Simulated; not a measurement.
One crystal and one scan (energy against volume) at two levels, PBE (plane waves to 420 eV, PAW, scalar-relativistic) and PBEsol (plane waves to 420 eV, PAW, scalar-relativistic), each from its own relaxed cell and on its own mesh.

The crystal is PbS (rock salt); the cell is scaled evenly about its relaxed volume V₀.

Energies are smeared free energies. PbS was relaxed with its symmetry unable to fall. Spin-orbit coupling is left out, though Pb is heavy. The PAW data are the program's earlier set. The relaxation of PbS began in Pnma and ended in this group. Both scans cover V/V₀ from 0.900 to 1.100.

| quantity | run 1 | run 2 |
|---|---|---|
| Lattice constant a (Å) | 5.903 | 6.009 |
| Band gap of the relaxed cell, no spin-orbit coupling (eV) | 0.20 | 0.50 |
| Pressure at the smallest volume (GPa) | 7.83 | 6.95 |
| Energy cost of the largest compression (meV/atom) | 57.3 | 53.7 |
| Energy cost of the largest expansion (meV/atom) | 40.5 | 37.7 |
| Bulk modulus B₀ (third-order Birch-Murnaghan fit) (GPa) | 59.6 | 52.7 |
| Pressure for 5 % compression (fit) (GPa) | 3.4 | 3.0 |

Question: Which run is which level?

Answer: Run 2 is PBE, run 1 is PBEsol. PBE gives the higher value for: lattice constant a; band gap of the relaxed cell, no spin-orbit coupling. PBE gives the lower value for: pressure at the smallest volume; energy cost of the largest compression; energy cost of the largest expansion; bulk modulus B₀; pressure for 5 % compression.

(Under strain, the slope of the energy per volume gives the stress and its curvature an elastic modulus.)
